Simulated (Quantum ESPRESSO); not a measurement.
## Electric field gradients in LiPF6

```
LiF6P
1.0
    2.40127     1.38637     4.15377
   -2.40127     1.38637     4.15377
    0.00000    -2.77274     4.15377
Li P F
1 1 6
Direct
  0.50000   0.50000   0.50000
  0.00000   0.00000   0.00000
  0.67392   0.88306   0.21864
  0.32608   0.11694   0.78136
  0.21864   0.67392   0.88306
  0.78136   0.32608   0.11694
  0.88306   0.21864   0.67392
  0.11694   0.78136   0.32608
```
Geometry: a computed entry of the Materials Project; it was not checked against measured cells. It is LiPF6 in R-3; whether this form has been observed was not checked. Stability against distortions was not tested. Forces on the atoms reach 0.46 eV/Å at this level.

Computed: field gradients by PBE PAW (JTH datasets; density from pw.x of a modified build of Quantum ESPRESSO, gradients reconstructed from it by a script), 22.5 Ha, k-mesh 6×6×6 through Γ.

| site | site symmetry | Vzz (a.u.) | η_Q | ∣C_Q∣ (MHz) |
|---|---|---|---|---|
| Li (atom 1) | -3 | under 0.02 | – | under 0.19 (⁷Li) |
| P (atom 2) | -3 | under 0.02 | – | – |
| F (atoms 3, 4, 5, 6, 7, 8) | 1 | 2.073 | 0.05 | – |

Quadrupole moments taken as inputs (sizes, barn, from the tables of PySCF and pymatgen): ⁷Li 0.0401.

Convention: |Vzz| is the largest principal value, η_Q = (Vxx − Vyy)/Vzz, |C_Q| = |eQVzz/h|. Cores are frozen. Against all-electron runs on small test molecules, this scheme's |Vzz| missed by −6 to +4 % (−29 % in KF) on F. The structure is static (0 K, no zero-point motion).
